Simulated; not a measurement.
Input:

Input:
```yaml
crystal:
  lattice:
    - [0.0, 3.28799, 3.28799]
    - [3.28799, 0.0, 3.28799]
    - [3.28799, 3.28799, 0.0]
  atoms:
    - { symbol: In, position: [0.75, 0.75, 0.75] }
    - { symbol: In, position: [0.25, 0.25, 0.25] }
    - { symbol: Au, position: [0.0, 0.0, 0.0] }
kpoints:
  mp_grid: { grid: [11, 11, 11] }
hamiltonian:
  xc: r2scan
  pseudopotentials: { kind: paw }
scf:
  occupations: { method: gaussian, width: 0.1 }
relax:
  f_tol: 0.01
  max_steps: 60
  cell: { stress_tol: 0.008 }
output: { eigenvalues: true }
```

Output (shortened):

```
Pseudopotential: In, paw, valence charge 13
Pseudopotential: Au, paw, valence charge 19
Functional definition: r2SCAN
Crystal: 3 atoms, lattice volume = 71.092 Å³
Basis set: ecut = 500 eV, 1807 PW (Γ), exchange–correlation on 144×144×144 points (64 copies of the dense FFT grid, shifted against one another)
Bands: 27, of which v1, the nominal top of the filled ones, is band 23 counted from 1 (22 counted from 0)
Symmetry: 48 space group operations
Space group: Fm-3m (ITA 225), of the structure as read, at distance tolerance 4.1e-5 Å
k-points: 56 of 1331
SCF iter   1: F=—  HF=-24388.081126 eV  |F-HF|=—  |Δ(HF+E_count)|=         —  Δρ=9.20e-3  dr2=5.92e-2  dr2_τ=1.93e-2  ethr=1.77e-3  ⟨swp⟩=5.9  Hψ=6133  notcnv=0
preconditioner: auto → Kerker (q_TF=auto, 2.528 Å⁻¹)
SCF iter   2: F=—  HF=-24388.086479 eV  |F-HF|=—  |Δ(HF+E_count)|=   5.35e-3  Δρ=3.82e-3  dr2=8.80e-3  dr2_τ=1.18e-3  ethr=1.31e-4  ⟨swp⟩=2.1  Hψ=2620  notcnv=0  defer=24
SCF iter   3: F=—  HF=-24388.085276 eV  |F-HF|=—  |Δ(HF+E_count)|=   1.20e-3  Δρ=1.12e-3  dr2=9.16e-4  dr2_τ=4.26e-5  ethr=1.95e-5  ⟨swp⟩=2.3  Hψ=2515  notcnv=0  defer=24
SCF iter   4: F=—  HF=-24388.085280 eV  |F-HF|=—  |Δ(HF+E_count)|=   4.41e-6  Δρ=3.23e-4  dr2=7.56e-5  dr2_τ=4.96e-6  ethr=2.04e-6  ⟨swp⟩=2.7  Hψ=2505  notcnv=0  defer=24
SCF iter   5: F=—  HF=-24388.085283 eV  |F-HF|=—  |Δ(HF+E_count)|=   2.60e-6  Δρ=9.33e-5  dr2=9.98e-6  dr2_τ=2.89e-7  ethr=1.68e-7  ⟨swp⟩=2.6  Hψ=2690  notcnv=0  defer=24
SCF iter   6: F=—  HF=-24388.085285 eV  |F-HF|=—  |Δ(HF+E_count)|=   2.25e-6  Δρ=2.92e-5  dr2=6.29e-7  dr2_τ=1.59e-8  ethr=2.22e-8  ⟨swp⟩=2.0  Hψ=2475  notcnv=0  defer=24
SCF iter   7: F=—  HF=-24388.085285 eV  |F-HF|=—  |Δ(HF+E_count)|=   1.71e-7  Δρ=1.14e-5  dr2=1.53e-7  dr2_τ=3.11e-9  ethr=2.22e-10  ⟨swp⟩=7.4  Hψ=7248  notcnv=0
SCF iter   8: F=-24388.085285 eV  HF=-24388.085285 eV  |F-HF|=6.07e-9  |Δ(HF+E_count)|=   1.53e-8  Δρ=2.99e-6  dr2=1.69e-8  dr2_τ=6.14e-10  ethr=2.22e-10  ⟨swp⟩=4.3  Hψ=4775  notcnv=0
SCF 1 converged in 8 iterations: F = -24388.085285 eV  dr2 = 1.69e-8
relax step   1: F+E_penalty+E_count = -24388.08528497 eV  Δ(F+E_penalty+E_count) = +0.000e0 eV  max|allowed force component| = 3.238e-17 eV/Å  Δτ_max = 0.0000 Å  P = -0.223 GPa  Ω = 71.092 Å³  (8 SCF iters, dr2 threshold 1.00e-7 eV, accepted)
Crystal: 3 atoms, lattice volume = 70.704 Å³
iter 1 solved again at ethr=1.06e-6 eV; its pass at ethr=3.10e-3 eV (dr2=4.76e-4 eV) is discarded
SCF iter   1: F=—  HF=-24388.083687 eV  |F-HF|=—  |Δ(HF+E_count)|=         —  Δρ=7.14e-4  dr2=6.14e-4  dr2_τ=1.06e-3  ethr=1.06e-6  ⟨swp⟩=2.0  Hψ=7285  notcnv=0
preconditioner: auto → Kerker (q_TF=auto, 2.530 Å⁻¹)
SCF iter   2: F=—  HF=-24388.085445 eV  |F-HF|=—  |Δ(HF+E_count)|=   1.76e-3  Δρ=2.35e-4  dr2=3.34e-5  dr2_τ=1.76e-5  ethr=1.06e-6  ⟨swp⟩=2.0  Hψ=2701  notcnv=0
SCF iter   3: F=—  HF=-24388.085435 eV  |F-HF|=—  |Δ(HF+E_count)|=   1.05e-5  Δρ=1.27e-4  dr2=1.01e-5  dr2_τ=5.71e-7  ethr=7.42e-8  ⟨swp⟩=1.1  Hψ=1519  notcnv=0
SCF iter   4: F=—  HF=-24388.085436 eV  |F-HF|=—  |Δ(HF+E_count)|=   1.17e-6  Δρ=1.90e-5  dr2=1.52e-7  dr2_τ=1.51e-8  ethr=2.25e-8  ⟨swp⟩=2.0  Hψ=2761  notcnv=0
SCF iter   5: F=-24388.085436 eV  HF=-24388.085436 eV  |F-HF|=9.62e-9  |Δ(HF+E_count)|=   1.11e-7  Δρ=3.91e-6  dr2=1.19e-8  dr2_τ=7.17e-10  ethr=2.75e-10  ⟨swp⟩=5.9  Hψ=5926  notcnv=0
SCF 2 converged in 5 iterations: F = -24388.085436 eV  dr2 = 1.19e-8
relax step   2: F+E_penalty+E_count = -24388.08543581 eV  Δ(F+E_penalty+E_count) = -1.508e-4 eV  max|allowed force component| = 5.474e-17 eV/Å  Δτ_max = 0.0000 Å  P = +0.167 GPa  Ω = 70.704 Å³  energy of the carried Pulay correction = +8.041e-5 eV  (5 SCF …
Crystal: 3 atoms, lattice volume = 70.870 Å³
iter 1 solved again at ethr=1.91e-7 eV; its pass at ethr=3.10e-3 eV (dr2=8.61e-5 eV) is discarded
SCF iter   1: F=—  HF=-24388.085170 eV  |F-HF|=—  |Δ(HF+E_count)|=         —  Δρ=3.08e-4  dr2=1.14e-4  dr2_τ=1.95e-4  ethr=1.91e-7  ⟨swp⟩=2.0  Hψ=7293  notcnv=0
preconditioner: auto → Kerker (q_TF=auto, 2.529 Å⁻¹)
SCF iter   2: F=—  HF=-24388.085505 eV  |F-HF|=—  |Δ(HF+E_count)|=   3.35e-4  Δρ=1.00e-4  dr2=5.93e-6  dr2_τ=3.34e-6  ethr=1.91e-7  ⟨swp⟩=2.0  Hψ=2701  notcnv=0
SCF iter   3: F=—  HF=-24388.085487 eV  |F-HF|=—  |Δ(HF+E_count)|=   1.83e-5  Δρ=5.43e-5  dr2=1.84e-6  dr2_τ=1.08e-7  ethr=1.32e-8  ⟨swp⟩=1.1  Hψ=1517  notcnv=0
SCF iter   4: F=-24388.085487 eV  HF=-24388.085487 eV  |F-HF|=1.42e-8  |Δ(HF+E_count)|=   1.78e-7  Δρ=7.64e-6  dr2=2.31e-8  dr2_τ=2.61e-9  ethr=1.55e-10  ⟨swp⟩=4.4  Hψ=7615  notcnv=0
SCF 3 converged in 4 iterations: F = -24388.085487 eV  dr2 = 2.31e-8
relax step   3: F+E_penalty+E_count = -24388.08548706 eV  Δ(F+E_penalty+E_count) = -5.125e-5 eV  max|allowed force component| = 1.172e-16 eV/Å  Δτ_max = 0.0000 Å  P = -0.001 GPa  Ω = 70.870 Å³  energy of the carried Pulay correction = +4.596e-5 eV  (4 SCF …
Crystal: 3 atoms, lattice volume = 70.870 Å³
iter 1 solved again at ethr=1.16e-8 eV; its pass at ethr=3.10e-3 eV (dr2=5.22e-6 eV) is discarded
SCF iter   1: F=—  HF=-24388.085443 eV  |F-HF|=—  |Δ(HF+E_count)|=         —  Δρ=1.02e-5  dr2=2.75e-8  dr2_τ=2.16e-8  ethr=1.16e-8  ⟨swp⟩=4.0  Hψ=11060  notcnv=0
preconditioner: auto → Kerker (q_TF=auto, 2.529 Å⁻¹)
SCF iter   2: F=—  HF=-24388.085438 eV  |F-HF|=—  |Δ(HF+E_count)|=   5.03e-6  Δρ=5.69e-6  dr2=9.08e-9  dr2_τ=2.22e-9  ethr=6.10e-11  ⟨swp⟩=2.0  Hψ=2493  notcnv=0
SCF iter   3: F=—  HF=-24388.085438 eV  |F-HF|=—  |Δ(HF+E_count)|=   1.03e-8  Δρ=1.42e-6  dr2=1.06e-9  dr2_τ=1.49e-10  ethr=2.02e-11  ⟨swp⟩=2.0  Hψ=2733  notcnv=0
SCF iter   4: F=—  HF=-24388.085438 eV  |F-HF|=—  |Δ(HF+E_count)|=   1.34e-9  Δρ=3.79e-7  dr2=1.29e-10  dr2_τ=6.55e-12  ethr=2.37e-12  ⟨swp⟩=3.0  Hψ=2824  notcnv=0
SCF iter   5: F=—  HF=-24388.085438 eV  |F-HF|=—  |Δ(HF+E_count)|=  7.28e-11  Δρ=7.54e-8  dr2=3.30e-12  dr2_τ=3.76e-13  ethr=2.86e-13 (applied; sched 1.00e-12)  ⟨swp⟩=2.0  Hψ=1978  notcnv=0
SCF iter   6: F=-24388.085438 eV  HF=-24388.085438 eV  |F-HF|=7.28e-12  |Δ(HF+E_count)|=  1.82e-11  Δρ=2.65e-8  dr2=6.07e-13  dr2_τ=1.04e-14  ethr=1.00e-12  ⟨swp⟩=5.1  Hψ=5993  notcnv=0
SCF 4 converged in 6 iterations: F = -24388.085438 eV  dr2 = 6.07e-13
relax step   4: F+E_penalty+E_count = -24388.08543820 eV  Δ(F+E_penalty+E_count) = +4.886e-5 eV  max|allowed force component| = 1.326e-16 eV/Å  Δτ_max = 0.0000 Å  P = -0.002 GPa  Ω = 70.870 Å³  stress off target by 2.40e-3 GPa  SCF on the basis re-selected at …
basis re-selected at this cell: Δ(F+E_penalty+E_count) = +4.886e-5 eV, ΔP = -0.001 GPa vs the last step
the relaxation is at rest under the 48 symmetry operations that the run kept from its start: a minimum is not shown …
SCF converged after 6 iterations
Free energy (F): -24388.085438 eV
Harris-Foulkes:  -24388.085438 eV  (|F-HF|=7.28e-12)
Internal energy: -24388.081138 eV  (E = F + TS)
E sigma→0 (E₀):  -24388.083288 eV
Entropy (-TS):   -0.004301 eV (-1.434 meV/atom)
Fermi energy:    12.393495 eV
--- Per-component energies (eV) ---
  E_band       = -404.933852
  E_kinetic    = 1089.850356
  E_local      = -4749.126268  (includes V_loc(G=0)·N_el)
  E_nonlocal   = 807.367277
  E_hartree    = 1965.327028
  E_xc         = -621.110254
  E_vxc        = -522.810827  (∫ρ·V_xc dr)
  E_paw        = -18097.553725  (= ΣΔE_a)
  E_vpaw       = -997.375133  (= ΣTr[D̂ρ^β])
  E_aug_tail   = 0.000782  (compensation charges beyond the density's cutoff)
  E_vtau       = 36.505935  (kinetic-family band-sum trace: ∫τ·v_τ [+ j·A + Jᵃ·Aᵃ] dr)
  E_ewald      = -4784.591101
  E_core_change = 1.754768  (= ΣΔE_core)
  E_smearing   = -0.004301  (= −TS)
  E_closure    = 0.000000  (closes the sum)
  Σ components = -24388.085438   (vs F -24388.085438, Δ=0.00e0)
  [band-id]    e_kinetic+e_local+e_nonlocal+2·e_hartree+e_vxc+e_vpaw+e_augmentation_tail+e_vtau = -404.933822   (vs E_band -404.933852, Δ=2.93e-5)
--- Forces (eV/Å), atoms counted from 1 ---
  atom   1  In     0.00000000     0.00000000     0.00000000
  atom   2  In     0.00000000     0.00000000     0.00000000
  atom   3  Au     0.00000000     0.00000000     0.00000000
  max |Σ_I F_I| component: 4.63e-17 eV/Å
--- Stress (GPa, compression-positive) ---
       -0.002397       0.000000       0.000000
        0.000000      -0.002397       0.000000
        0.000000       0.000000      -0.002397
  P = ⅓ Tr σ = -0.0024 GPa (-0.024 kbar)
--- Band table (eV; the first three rows and the last of 56) ---
  k-point 0: bands = ["-96.2562", "-47.0737", "-47.0737", "-47.0737", "-3.1413", "-3.1413", "-2.9915", "-2.9915", "-2.9915", "-2.7268", "-2.7268", "-2.7268", "-2.5357", "-2.5357", "2.1535", "6.5394", "6.5394", "6.5394", "7.3807", "7.3807", "12.8340", …
  k-point 1: bands = ["-96.2562", "-47.0737", "-47.0737", "-47.0737", "-3.1294", "-3.1294", "-2.9915", "-2.9858", "-2.9858", "-2.7316", "-2.7316", "-2.7287", "-2.5488", "-2.5488", "2.2551", "6.4752", "6.5671", "6.5671", "7.3704", "7.3704", "12.6166", …
  k-point 2: bands = ["-96.2562", "-47.0738", "-47.0737", "-47.0737", "-3.0946", "-3.0946", "-2.9884", "-2.9694", "-2.9694", "-2.7459", "-2.7459", "-2.7377", "-2.5868", "-2.5868", "2.5551", "6.3122", "6.6389", "6.6389", "7.3480", "7.3480", "11.4717", …
  k-point 55: bands = ["-96.2561", "-47.0739", "-47.0738", "-47.0737", "-3.0046", "-2.9958", "-2.9873", "-2.9214", "-2.8446", "-2.8419", "-2.8047", "-2.7524", "-2.7123", "-2.6826", "5.6502", "5.8007", "6.6960", "6.8996", "7.2114", "7.5657", "8.2176", …
--- Relaxed structure (3 steps of the walk, 3 accepted, 1 SCFs on fresh bases) ---
  F+E_penalty+E_count = -24388.08543820 eV   max|allowed force component| = 1.326e-16 eV/Å   (the final SCF, on the basis selected at the relaxed cell)
  cell:  # Å, volume = 70.8698 Å³
    - [0.0, 3.284559225918702, 3.284559225918702]
    - [3.284559225918702, 0.0, 3.284559225918702]
    - [3.284559225918702, 3.284559225918702, 0.0]
  atoms:
    - { symbol: In, position: [0.7499999999999998, 0.7499999999999998, 0.7499999999999998] }
    - { symbol: In, position: [0.24999999999999997, 0.24999999999999997, 0.24999999999999997] }
    - { symbol: Au, position: [0.0, 0.0, 0.0] }
```

Cost: roughly 60 core-seconds on shared cores.

The workflow started from a Materials Project entry (that database holds measured and hypothetical structures alike); the Crystallography Open Database files this formula in space group No. 225, but the cells were not matched. Its standing as an ambient phase is unchecked. Symmetry was held in the r²SCAN relaxation; its stability against distortions is not shown here. Spin–orbit coupling is left out wherever it is not named.

Potentials: the later of the program's two PAW sets.

The program is a plane-wave DFT code.
